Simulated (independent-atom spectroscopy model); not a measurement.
# Angle-resolved photoemission from 4.9 nm Al₂O₃ on SrTiO₃

Simulated: angle-resolved photoelectron peak ratio of a uniform film on a substrate, with effective attenuation lengths from TPP-2M inelastic mean free paths (nominal band gaps) corrected for elastic scattering by the single-scattering albedo, Dirac-Hartree-Slater cross sections, magic-angle geometry in the dipole approximation. Angles are from the surface normal. Film Al₂O₃ (3.53 g/cm³) on SrTiO₃ (5.12 g/cm³), photon energy 5414.7 eV, peaks Al 1s (film) and Ti 1s (substrate).

Attenuation lengths: 7.22 nm for the film peak in the film, 1.14 nm for the substrate peak in the film and 0.856 nm in the substrate.

The ratio is R = R∞·[1 − exp(−d/(L_f cos θ))]/exp(−d/(L_s cos θ)), with L_f and L_s the first two lengths and R∞ = 3.364 the ratio of the bulk signals, which holds the third.

```tsv
emission angle (°)	film/substrate ratio
0	124
10	133
20	170
30	265
```
